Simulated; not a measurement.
According to plane-wave PAW PBE, RuRhN₂ in the trigonal phase (R-3m; Ru on 3b, Rh on 3a, N on 6c) relaxes to a = 2.806 Å, c = 19.239 Å. Ru has 6 nearest neighbours from 2.06 Å (octahedral); Rh has 2 nearest neighbours from 1.93 Å (linear). Its formation energy from the elements is 0.48 eV/atom, with no fitted shifts.

Electronic character: metallic (no gap). The magnetic state found is non-magnetic (starting moments vanished).

The start of the workflow was typed in or built on a structure type; neither database checked (COD, Materials Project) lists it. Its standing as an ambient phase is unchecked. The PBE relaxation kept the symmetry of its start; whether a distortion lowers the energy is not shown. The workflow began spin-polarised and lost its moments. Its formation energy is positive at this level, so the cell may be metastable or incomplete. The references are the lowest solids computed at this level, not always the standard phases (solids in place of the gases). Scalar-relativistic: spin–orbit coupling is off unless named, which matters more the heavier the elements.

Potentials: the later of the program's two PAW sets.
